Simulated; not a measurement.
## Formation energy of ThMn (CsCl-type structure)

Computed with an electronic-structure code (plane waves, PAW, 500 eV cutoff): r²SCAN, scalar-relativistic, collinear spin, Γ-centred 10×10×10 mesh, 0.05 eV Gaussian smearing; PAW files: the program's generated set soft_2.

The start was a prototype's sites filled with these elements, not a measured cell.

The structure is cubic, space group Pm-3m (No. 221). Conventional cell: a = 3.680 Å, b = 3.680 Å, c = 3.680 Å, α = 90.00°, β = 90.00°, γ = 90.00°. Th (site symmetry m-3m) has 8 Mn at 3.19 Å as nearest neighbours. Mn (site symmetry m-3m) is surrounded by 8 Th at 3.19 Å. (Neighbours are counted to 15 % beyond the shortest distance.)

The elements were computed in their standard states with the same datasets, cutoff and functional (metals past bismuth relaxed, though not below 94.5 % of their measured volumes, the rest of the way estimated from pressure and bulk modulus). The compound's run is ferromagnetic, with site spin moments Th -0.35; Mn 4.02 μB. Absolute energies hang on the potentials; compare differences alone.

Energy of the relaxed cell (2 atoms, smearing extrapolated to zero): -17148.295 eV. Elements, in eV/atom: Th -13244.567, Mn -3903.879.

Question: What is the formation energy?

Answer: [-17148.295 − (1 × -13244.567 + 1 × -3903.879)] / 2 = 0.08 eV/atom, or 7 kJ per mole of atoms.

The value is for 0 K, without zero-point energy. A positive value means that this structure is unstable even against the elements at this level.

Scalar-relativistic only: spin–orbit splittings of the heavy atoms' levels are missing. The run wasn't fully tested for a lower electronic state. Site moments are of spin, integrated over atomic spheres. The moments were started parallel, and the real magnetic order may be another.

Time and hardware: 6 of the runs behind this (inputs of 2 atoms) needed 16 to 30 s of wall time each (median 21 s), on 2 threads (processor not recorded). The program was a development build.
